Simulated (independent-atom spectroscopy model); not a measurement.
# Data sheet for LaGa₂Pd₂ from an independent-atom model

Density 8.321 g/cm³ (from a DFT-relaxed cell); formula mass 491 g/mol; mass fractions La 28.3 %, Ga 28.4 %, Pd 43.3 %.

**Photoelectron survey.** Simulated survey. Each area is atoms × Dirac-Hartree-Slater cross section × dipole angular factor (unpolarised light) × TPP-2M mean free path, with flat transmission and tabulated elemental binding energies, so there are no chemical shifts. The TPP-2M gap parameter is set to 0, which shortens the paths if the solid is an insulator. Listed are full shells bound by more than 14 eV, with kinetic energy above 150 eV and area above 1 % of the strongest (a doublet is listed only if both partners pass the cuts on binding and kinetic energy, and then whole if its stronger partner passes 1 %); Auger lines and the 2s levels of N, O and F are left out, and shallow levels are bands in real solids.

Conditions: photon energy 1486.7 eV, 45° between source and analyser.

```csv
binding energy (eV),assignment,relative intensity
16.8,La 5p3/2,2.7
18.7,Ga 3d,14.2
19.3,La 5p1/2,1.4
34.3,La 5s,1.3
50.9,Pd 4p3/2,14.6
55.7,Pd 4p1/2,7.5
87.1,Pd 4s,6.6
100.0,Ga 3p3/2,24.6
102.5,La 4d5/2,23.0
103.5,Ga 3p1/2,12.8
105.3,La 4d3/2,15.9
159.5,Ga 3s,12.0
196.0,La 4p3/2,15.6
205.8,La 4p1/2,7.5
274.7,La 4s,5.9
335.2,Pd 3d5/2,100.0
340.5,Pd 3d3/2,68.6
532.3,Pd 3p3/2,67.7
559.9,Pd 3p1/2,33.3
671.6,Pd 3s,21.3
836.0,La 3d5/2,98.1
853.0,La 3d3/2,66.9
1116.4,Ga 2p3/2,100.0
1128.0,La 3p3/2,28.7
1143.2,Ga 2p1/2,49.4
1209.0,La 3p1/2,11.3
1299.0,Ga 2s,17.8
```

**X-ray optical constants.** With n = 1 − δ + iβ, δ and β are computed by summing Henke factors over the formula unit; they are rough near edges. The attenuation length counts photoabsorption alone, and no critical angle is given where β exceeds 0.3 δ.

| hν (eV) | δ | β | attenuation length (μm) | critical angle (°) |
| --- | --- | --- | --- | --- |
| 91.84 | 4.392e-02 | 3.104e-02 | 0.0346 | – |
| 157 | 2.550e-02 | 1.146e-02 | 0.0548 | – |
| 392.4 | 3.291e-03 | 2.785e-03 | 0.0903 | – |
| 816 | 1.275e-03 | 5.923e-04 | 0.204 | – |
| 1720 | 4.444e-04 | 1.379e-04 | 0.416 | – |
| 1740 | 4.353e-04 | 1.327e-04 | 0.427 | – |
| 2293.2 | 2.566e-04 | 5.173e-05 | 0.832 | 1.30 |
| 6403.8 | 3.481e-05 | 4.814e-06 | 3.20 | 0.478 |
| 12200 | 9.877e-06 | 6.961e-07 | 11.6 | 0.255 |

The total electron density is 2.15 per Å³.

**Electron mean free paths.** Calculated: TPP-2M for λ, Dirac partial waves of free atoms for elastic scattering, and the effective attenuation length L = λ(1 − 0.738 ω), ω being the single-scattering albedo. The TPP-2M gap parameter is set to 0, which shortens the paths if the solid is an insulator. Both formulas are extrapolated above 2 keV.

TPP-2M valence count per formula unit: 35; free-electron plasmon energy 22.2 eV.

| energy (eV) | inelastic λ (nm) | elastic (nm) | transport (nm) | albedo | attenuation length (nm) |
| --- | --- | --- | --- | --- | --- |
| 200 | 0.618 | 0.389 | 1.12 | 0.355 | 0.456 |
| 300 | 0.773 | 0.471 | 1.36 | 0.363 | 0.566 |
| 500 | 1.07 | 0.601 | 2.00 | 0.349 | 0.797 |
| 1200 | 2.02 | 0.931 | 5.16 | 0.281 | 1.60 |
| 1880 | 2.86 | 1.18 | 9.08 | 0.240 | 2.36 |
| 2000 | 3.00 | 1.22 | 9.84 | 0.234 | 2.49 |
| 3080 | 4.24 | 1.55 | 17.8 | 0.193 | 3.64 |
| 8000 | 9.32 | 2.77 | 72.4 | 0.114 | 8.54 |

**X-ray fluorescence.** Simulated primary fluorescence of a thick homogeneous sample (Sherman equation, xraylib cascade cross sections); no secondary enhancement or detector response. Only a fixed set of main lines is modelled (Kα, Kβ; from Sc Lℓ, Lη, Lα, Lβ1-4,6,15, Lγ1-3; from Gd Mα and Mβ, which are rough), and Siegbahn partners within 80 eV are merged at their weighted mean. Lines under 1 keV or 0.3 % are left out.

Conditions: 17.479 keV photons, incidence 30°, take-off 60° from the surface.

```
energy (keV)  assignment  relative intensity  depth (μm)
       2.838    Pd Lα1,2                0.86         1.2
       2.990      Pd Lβ1                0.36         1.3
       4.649    La Lα1,2                 2.5         1.7
       5.042      La Lβ1                 1.7         2.1
       5.062      La Lβ4                0.39         2.1
       5.143      La Lβ3                0.62         2.2
       5.384   La Lβ2,15                0.56         2.4
       5.792      La Lγ1                0.32         2.3
       9.243    Ga Kα1,2               100.0         5.0
      10.263    Ga Kβ1,3                16.8         6.0
```

The depth is the 1/e sampling depth of each line in this geometry.
